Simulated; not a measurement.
CsHgCl3 (cubic perovskite): values from a third-order Birch-Murnaghan fit to a volume scan beside measured ones. Computed values: PBE (plane waves to 420 eV, PAW, scalar-relativistic). CsHgCl3 was relaxed with its symmetry unable to fall. Spin-orbit coupling is left out, though Hg is heavy.

```csv
quantity,reference,kind
Lattice constant a (Å),5.41,"measured, room temperature or unstated"
```

References as given in: Roberto L. Moreira, Anderson Dias, Journal of Physics and Chemistry of Solids (2007), arXiv:cond-mat/0703451. Values not taken to low temperature hold thermal and zero-point shifts that a static calculation lacks, so small differences there are no errors of the method.

Task: What does PBE give, and how far is that from the reference?

Result: 
```csv
quantity,PBE,difference
Lattice constant a (Å),5.397,-0.2 %
```



(Under strain, the slope of the energy per volume gives the stress and its curvature an elastic modulus.)
